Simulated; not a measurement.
TiO2:
Space group Pbcn (No. 60); a = 4.5792 Å, b = 5.5735 Å, c = 4.9234 Å, α = 90.00°, β = 90.00°, γ = 90.00°

```
atom  site  symmetry       x       y       z
----  ----  --------  ------  ------  ------
Ti      4c       .2.  0.0000  0.1774  0.7500
O       8d         1  0.2289  0.1195  0.4190
```

Relaxed with the unnamed program at the PBE level (PAW). Indices refer to the conventional cell of Pbcn, a = 4.5792 Å, b = 5.5735 Å, c = 4.9234 Å, α = β = γ = 90.00°.

**Question.** Simulate the powder diffraction pattern (Cu Kα, λ = 1.54184 Å; lines above 1 %) up to 2θ = 90°.

**Answer.** Simulated powder pattern, Cu Kα, λ = 1.54184 Å (kinematic, ideal powder, no thermal factors, no anomalous dispersion; the 30 strongest lines at most, above 1 %, up to 2θ = 90°):

```
2θ (°)  d (Å)  I/Imax (%)    hkl
------  -----  ----------  -----
25.17   3.538          31  (110)
31.13   2.873         100  (111)
32.12   2.787         9.7  (020)
36.50   2.462         8.5  (002)
37.07   2.425         8.3  (021)
39.35   2.290         1.9  (200)
41.65   2.168         9.2  (102)
42.16   2.143          18  (121)
44.85   2.021         7.4  (112)
49.40   1.845         6.6  (022)
51.67   1.769         6.1  (220)
53.21   1.722          14  (130)
54.75   1.677          20  (202)
55.17   1.665          27  (221)
56.64   1.625         1.1  (131)
62.37   1.489          14  (113)
64.91   1.437         4.6  (222)
66.07   1.414          12  (023)
66.25   1.411          11  (132)
66.26   1.410          12  (311)
67.18   1.393         2.0  (040)
70.20   1.341         5.1  (041)
73.28   1.292         1.8  (321)
75.20   1.263         2.2  (312)
81.64   1.179         2.3  (330)
82.24   1.172         1.3  (142)
83.57   1.157         5.2  (241)
84.66   1.145         3.1  (400)
86.43   1.126         1.1  (024)
89.41   1.096         3.0  (313)
```

This is a known high-pressure phase of the composition, computed here at zero pressure and temperature. The PBE relaxation kept the symmetry of its start; its stability against distortions is not shown here. No spin polarisation was allowed.

Potentials: the later of the program's two PAW sets.
